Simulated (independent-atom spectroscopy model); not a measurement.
Calculated thin-foil intensities (RBEB ionisation, xraylib yields and rates) for an ideal detector. Only a fixed set of main lines is modelled (Kα, Kβ; from Sc Lℓ, Lη, Lα, Lβ1-4,6,15, Lγ1-3; from Gd Mα and Mβ, which are rough), and Siegbahn partners within 80 eV are merged at their weighted mean. Lines under 0.5 % are left out. Conditions: 80 keV beam, spectrum up to 20 keV.

Task: Which composition gives this spectrum?

```
energy (keV)  relative intensity
       1.037                 2.9
       1.068                 1.1
       1.188                59.1
       1.219                25.0
       1.291                 3.2
       1.792                 3.9
       1.876                 1.4
       2.042               100.0
       2.124                41.2
       2.171                0.63
       2.196                 6.5
       2.219                 1.2
       2.304                0.51
       2.503                0.95
       9.876                39.2
      10.980                 5.6
      15.691                12.5
      15.775                24.0
      17.662                 6.0
      17.969                0.85
```

In this model the signal per atom, relative to the largest, is 0.986 for the peak at 1.188, 1.00 for the peak at 2.042.

A. ZrGe
B. ZrGe₂
C. Zr₅Ge₃
D. Zr₁₀Ge₃

Result: C. Assignments: 1.037 Ge Lℓ, 1.068 Ge Lη, 1.188 Ge Lα1,2, 1.219 Ge Lβ1, 1.291 Ge Lβ3,4, 1.792 Zr Lℓ, 1.876 Zr Lη, 2.042 Zr Lα1,2, 2.124 Zr Lβ1, 2.171 Zr Lβ6, 2.196 Zr Lβ3,4, 2.219 Zr Lβ2,15, 2.304 Zr Lγ1, 2.503 Zr Lγ2,3, 9.876 Ge Kα1,2, 10.980 Ge Kβ1,3, 15.691 Zr Kα2, 15.775 Zr Kα1, 17.662 Zr Kβ1,3, 17.969 Zr Kβ2. Intensity over signal per atom gives Ge 59.1/0.986 ≈ 60, Zr 100.0/1.00 ≈ 100, in the ratio 3 : 5.
